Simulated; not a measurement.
Is this Ga4AsN3 stable against decomposition?

These are results of an electronic-structure code, DFT PBE, scalar-relativistic, plane waves, PAW, not measurements. All cells share a 420 eV cutoff and Γ-centred k meshes spaced at most about 0.3 Å⁻¹ (about 0.25 or finer for metals, 2π included). No spin polarisation.

The zero of energy is the elements' standard structures at the same level (N₂ as a molecule); no fitted shifts are applied.

All energies are static (0 K, no zero-point motion). The reference form of As is held partly by dispersion forces, which this level lacks.

The competitors are the elements and 4 reference phases of this chemical system (from databases or known types: Ga2AsN, Ga3As, GaAs, GaN), relaxed at the same level; other known phases may be missing.

The candidate was reached from: As and N ordered on rock salt sites.

```cif
data_structure
_symmetry_space_group_name_H-M 'I4/mmm'
_symmetry_Int_Tables_number 139
_cell_length_a 4.7590
_cell_length_b 4.7590
_cell_length_c 8.8204
_cell_angle_alpha 90.000
_cell_angle_beta 90.000
_cell_angle_gamma 90.000
_cell_volume 199.76
loop_
_atom_site_label
_atom_site_type_symbol
_atom_site_symmetry_multiplicity
_atom_site_Wyckoff_symbol
_atom_site_fract_x
_atom_site_fract_y
_atom_site_fract_z
_atom_site_occupancy
Ga1 Ga 4 c 0.00000 0.50000 0.00000 1
Ga2 Ga 4 e 0.00000 0.00000 0.27979 1
As1 As 2 a 0.00000 0.00000 0.00000 1
N1 N 4 d 0.00000 0.50000 0.25000 1
N2 N 2 b 0.50000 0.50000 0.00000 1
```

The lowest competing mixture at this composition:

```tsv
phase	space group	source	share of atoms	ΔE_f (eV/atom)
GaAs	F-43m (No. 216)	COD	0.2500	-0.352
GaN	P6_3mc (No. 186)	Materials Project	0.7500	-0.443
```

Task: What are the hull's energy here, the candidate's formation energy and its margin?

Result: The hull lies at -0.420 eV/atom, the weighted sum of the last column. The candidate has 0.408 eV/atom, which is 0.83 eV/atom above it. The candidate matches no cell in the subsets of the Crystallography Open Database and the Materials Project at hand. The margin is far too high for a likely synthesis.
